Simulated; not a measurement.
## Is this Be4F7 stable against decomposition?

These are results of DFT PBE, scalar-relativistic, plane waves, PAW, not measurements. All cells share a 420 eV cutoff and Γ-centred k meshes spaced at most about 0.3 Å⁻¹ (about 0.25 or finer for metals, 2π included). No spin polarisation.

The zero of energy is the elements' standard structures at the same level (F₂ as a molecule); no fitted shifts are applied.

These are static total energies at zero pressure. In Be4F7 Cmmm an odd number of electrons in the primitive cell allows no gap without spin; a larger cell or a magnetic state could open one. A magnetic state wasn't ruled out in cells without spin, among them Be4F7 Cmmm.

The competitors are the elements and 1 reference phase of this chemical system (from databases or known types: BeF2), relaxed at the same level; other known phases may be missing.

The candidate was reached from: 3-, 4-connected net, bridging atoms on its edges, bridges bent.

```
Be F
1.0
     2.52010   -6.24953    0.00000
     2.52010    6.24953    0.00000
     0.00000    0.00000    7.07426
Be F
4 7
Direct
  0.50000 0.50000 0.78533
  0.50000 0.50000 0.21467
  0.32087 0.67913 0.50000
  0.67913 0.32087 0.50000
  0.50000 0.50000 0.00000
  0.39519 0.60481 0.68274
  0.60481 0.39519 0.68274
  0.39519 0.60481 0.31726
  0.60481 0.39519 0.31726
  0.50000 0.00000 0.50000
  0.00000 0.50000 0.50000
```

The lowest competing mixture at this composition:

| phase | space group | source | share of atoms | ΔE_f (eV/atom) |
| --- | --- | --- | --- | --- |
| Be | - | element | 0.0455 | 0.000 |
| BeF2 | P3_121 (No. 152) | Materials Project | 0.9545 | -3.252 |

Task: What are the hull's energy here, the candidate's formation energy and its margin?

Result: The hull lies at -3.104 eV/atom, the weighted sum of the last column. The candidate has -2.817 eV/atom, which is 0.29 eV/atom above it. The candidate matches no cell in the subsets of the Crystallography Open Database and the Materials Project at hand. A phase this far over the hull is unlikely to be made.
